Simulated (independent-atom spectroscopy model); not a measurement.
Photoelectron survey of PtS

Material: PtS, density 10.101 g/cm³ (from a DFT-relaxed cell). Peak areas are calculated for a homogeneous solid (computed cross sections, dipole angular factors, TPP-2M paths, tabulated binding energies of the elements, no chemical shifts). The TPP-2M gap parameter is set to 0, which shortens the paths if the solid is an insulator. Listed are full shells bound by more than 14 eV, with kinetic energy above 150 eV and area above 1 % of the strongest (a doublet is listed only if both partners pass the cuts on binding and kinetic energy, and then whole if its stronger partner passes 1 %); Auger lines and the 2s levels of N, O and F are left out, and shallow levels are bands in real solids.

Input settings:

```yaml
task: "xps"
elements: ["Pt", "S"]
counts: [1, 1]
density: 10.101   # g/cm^3
photon_energy: 1486.7   # eV
source_analyser_angle: 60   # deg
valence_electrons: 16
tpp_gap_parameter: 0.0   # eV
```

Conditions: photon energy 1486.7 eV, 60° between source and analyser.

| binding energy (eV) | assignment | relative intensity |
| --- | --- | --- |
| 51.7 | Pt 5p3/2 | 10.9 |
| 65.3 | Pt 5p1/2 | 4.6 |
| 71.2 | Pt 4f7/2 | 86.2 |
| 74.5 | Pt 4f5/2 | 67.7 |
| 101.7 | Pt 5s | 4.8 |
| 162.5 | S 2p3/2 | 10.6 |
| 163.6 | S 2p1/2 | 5.4 |
| 230.9 | S 2s | 14.0 |
| 314.6 | Pt 4d5/2 | 100.0 |
| 331.6 | Pt 4d3/2 | 67.6 |
| 519.4 | Pt 4p3/2 | 45.0 |
| 609.1 | Pt 4p1/2 | 15.6 |
| 725.4 | Pt 4s | 13.0 |

Question: How do the shares of the listed intensity compare with the atomic fractions?

Answer: Pt: 93.3 % of the intensity, 50.0 % of the atoms; S: 6.7 % of the intensity, 50.0 % of the atoms. Subshell cross sections and mean free paths differ from peak to peak.
